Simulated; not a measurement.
Hf$_{2}$NO$_{2}$:
```
CELL_PARAMETERS angstrom
      3.20710     0.00000     0.00000
     -1.60355     2.77743     0.00000
      0.00000     0.00000    36.00000
ATOMIC_POSITIONS crystal
  O  0.33333 0.66667 0.43598
  Hf 0.66667 0.33333 0.46300
  N  0.00000 0.00000 0.50000
  Hf 0.33333 0.66667 0.53700
  O  0.66667 0.33333 0.56402
```
The layer is periodic in x and y and isolated along z.

Relaxed with r²SCAN+D4. Special points in fractions of this cell's reciprocal vectors: Γ (0.000, 0.000, 0.000); M (0.500, 0.000, 0.000); K (0.333, 0.333, 0.000).

Question: List the band energies nearest the Fermi level at these points for r²SCAN+D4 (plane waves, PAW).

Answer: In eV from the Fermi level; about four levels below and three above (degenerate sets whole), none deeper than 8.9 eV; points with the same levels are listed once.

| k | below | above |
|---|---|---|
| Γ | -6.30 -4.29 -3.80 -3.80 | 0.67 0.67 0.77 |
| M | -5.57 -4.63 -4.53 -0.83 | 2.07 3.13 3.74 3.75 |
| K | -5.67 -5.67 -5.01 -5.01 | 1.14 1.74 1.74 |

Space group P-3m1 (M2XT2 MXene (fcc sites)-type). The layer was typed in or built on a layer type; whether it exists free-standing was not checked. The cell was relaxed with r²SCAN+D4 under the symmetry of its start; its stability against distortions is not shown here. The workflow began spin-polarised and lost its moments. Scalar-relativistic: spin–orbit coupling is off unless named, which matters more the heavier the elements.

Potentials: the later of the program's two PAW sets.
